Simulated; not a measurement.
Data:

Fe$_{3}$Ge$_{2}$:
```xyz
5
Lattice="4.0336 0.0000 0.0000 -2.0168 3.4932 0.0000 0.0000 0.0000 4.9738" Properties=species:S:1:pos:R:3 pbc="T T T"
Fe     2.0168     1.1644     1.5804
Fe     0.0000     2.3288     3.3934
Fe     0.0000     0.0000     2.4869
Ge     2.0168     1.1644     4.0466
Ge     0.0000     2.3288     0.9272
```
The run is spin-polarised.

This is the r²SCAN-relaxed structure.

Question: All from r²SCAN (plane waves, PAW), unless another level is named. Predict the magnetic order.

Answer: ferromagnetic.

Question: Predict the Bader charges.

Answer: Fe +0.05 to +0.31, Ge -0.20 e.

Space group P-3m1. The workflow started from a Materials Project entry (that database holds measured and hypothetical structures alike); the Crystallography Open Database copy checked does not list it. Whether it is the stable phase at ambient conditions was not checked. Symmetry was held in the r²SCAN relaxation; whether a distortion lowers the energy is not shown. The final state is ferromagnetic, chosen from 5 collinear starts compared on coarse meshes (ties went to the first, and starts can fall back to one state), not a proven ground state; an antiferromagnetic order with the cell doubled along c lies almost level with it. Other orbital occupations within this spin state were not tried. For itinerant 3d metals, meta-GGAs of the SCAN family and hybrids are commonly reported to give too large moments.

Potentials: the later of the program's two PAW sets.
